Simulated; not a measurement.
ZrAu2:
```cif
data_Au4Zr2
_chemical_formula_sum 'Zr2 Au4'
_space_group_name_H-M_alt 'I4/mmm'
_space_group_IT_number 139
_space_group_name_Hall '-I 4 2'
_cell_length_a 3.57638
_cell_length_b 3.57638
_cell_length_c 8.79190
_cell_angle_alpha 90.000
_cell_angle_beta 90.000
_cell_angle_gamma 90.000
loop_
_atom_site_label
_atom_site_type_symbol
_atom_site_symmetry_multiplicity
_atom_site_Wyckoff_symbol
_atom_site_fract_x
_atom_site_fract_y
_atom_site_fract_z
_atom_site_occupancy
Zr1 Zr 2 a 0.00000 0.00000 0.00000 1
Au1 Au 4 e 0.00000 0.00000 0.33174 1
```
(The calculation used a cell of 3 atoms; values per cell refer to that cell.)

Relaxed with the unnamed program at the r²SCAN level (PAW). Indices refer to the conventional cell of I4/mmm, a = 3.5764 Å, b = 3.5764 Å, c = 8.7919 Å, α = 90.00°, β = 90.00°, γ = 90.00°.

Simulate the powder diffraction pattern (Co Kα, λ = 1.79026 Å; lines above 1 %) up to 2θ = 90°.

Simulated powder pattern, Co Kα, λ = 1.79026 Å (kinematic, ideal powder, no thermal factors, no anomalous dispersion; the 30 strongest lines at most, above 1 %, up to 2θ = 90°):

| 2θ (°) | d (Å) | I/Imax (%) | hkl |
|---|---|---|---|
| 23.50 | 4.396 | 7.2 | (002) |
| 31.35 | 3.313 | 12 | (101) |
| 41.46 | 2.529 | 69 | (110) |
| 46.52 | 2.267 | 100 | (103) |
| 48.20 | 2.192 | 4.9 | (112) |
| 60.08 | 1.788 | 24 | (200) |
| 65.31 | 1.659 | 1.4 | (114) |
| 65.42 | 1.656 | 2.1 | (202) |
| 69.12 | 1.578 | 2.1 | (105) |
| 69.34 | 1.574 | 3.0 | (211) |
| 75.31 | 1.465 | 6.4 | (006) |
| 79.22 | 1.404 | 45 | (213) |
| 89.82 | 1.268 | 18 | (116) |

The first step of the workflow began from a Materials Project structure, measured or hypothetical; the Crystallography Open Database copy checked does not list it. With Zr and Au taken as one species the cell has the higher symmetry I4/mmm, so it may be an ordered model of a mixed-site phase. Its standing as an ambient phase is unchecked. Symmetry was held in the r²SCAN relaxation; whether a distortion lowers the energy is not shown. No spin polarisation was allowed. Axis ratios of metals converge slowly with the k-mesh, so a and c are less sure than the volume. Spin–orbit coupling is left out wherever it is not named.

Potentials: the later of the program's two PAW sets.
